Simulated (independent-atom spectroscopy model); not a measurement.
Calculated for a thin film: kinematic factor at the mean atomic weight, Rutherford cross section in the laboratory frame with L'Ecuyer screening, area = atoms × cross section. Energy loss, isotope splitting and nuclear resonances are left out, resolution is ideal, and atoms about as light as the ion give no peak. Conditions: 3 MeV ⁷Li ions, scattering angle 160°.

Question: Which composition gives this spectrum?

```tsv
energy (keV)	relative intensity
947	3.6
1882	88.7
2473	100.0
```

In this model the signal per atom, relative to the largest, is 0.0356 for the peak at 947, 0.222 for the peak at 1882, 1.00 for the peak at 2473.

A. Pr₂MgNi₉
B. PrMgNi₄
C. PrMg₃Ni₈
D. Pr₂MgNi₂

Answer: B. Assignments: 947 Mg, 1882 Ni, 2473 Pr. Intensity over signal per atom gives Mg 3.6/0.0356 ≈ 100, Ni 88.7/0.222 ≈ 400, Pr 100.0/1.00 ≈ 100, in the ratio 1 : 4 : 1.
